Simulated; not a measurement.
**RaTe in the rocksalt structure**

Level of theory: DFT, PBEsol, scalar-relativistic, no spin polarisation; plane waves to 600 eV with PAW datasets, 8×8×8 k-mesh, Gaussian smearing of 0.05 eV. The datasets are the program's generated set soft_2.

```yaml
crystal:
  lattice:
    - [0.00000, 3.57077, 3.57077]
    - [3.57077, 0.00000, 3.57077]
    - [3.57077, 3.57077, 0.00000]
  atoms:
    - { symbol: Ra, position: [0.50000, 0.50000, 0.50000] }
    - { symbol: Te, position: [0.00000, 0.00000, 0.00000] }
```

This is a trial structure made by placing the elements on a prototype's sites, so it needn't be the stable form.

The cell above was scaled in volume, its shape and atoms being fixed by the lattice's symmetry. Energies are counted from the cell above.

The cell is relaxed to zero pressure at this level.

| V (Å³/atom) | ΔE (meV/atom) | P (GPa) | gap on the mesh (eV) |
| --- | --- | --- | --- |
| 43.71 | 7.5 | 1.36 | 1.63 |
| 44.62 | 1.9 | 0.65 | 1.67 |
| 45.53 | 0.0 | 0.01 | 1.71 |
| 46.44 | 1.6 | -0.56 | 1.75 |
| 47.35 | 6.2 | -1.07 | 1.78 |

Q: What do the points give for the equilibrium volume, the bulk modulus and its pressure derivative (third-order Birch–Murnaghan)?

A: V0 = 45.55 Å³/atom, B0 = 30 GPa, B0′ = 4.6.

B0·V0 = 30.1 GPa × 45.55 Å³ = 8.55 eV/atom sets the scale: near the minimum ΔE ≈ ½ B0 V0 x², with x = V/V0 − 1, and a pressure of 0.3 GPa squeezes the volume by about 1 %. At the ends of the curve: x = −4.0 % predicts 7.0 meV/atom and the run gives 7.5; x = +4.0 % predicts 6.7 meV/atom and the run gives 6.2. Compression costs more and expansion less than the parabola says, since the crystal stiffens as it shrinks; B0′ measures that.

Kohn–Sham gaps of semilocal functionals lie under measured ones, often by a third or more. No spin–orbit coupling, a notable omission for heavy elements.

Run times: 5 of the runs behind this (PBEsol single point; inputs of 2 atoms) took 1.9 to 6.6 s of wall time each (median 2 s), on 4 threads (processor not recorded). The program was a development build.
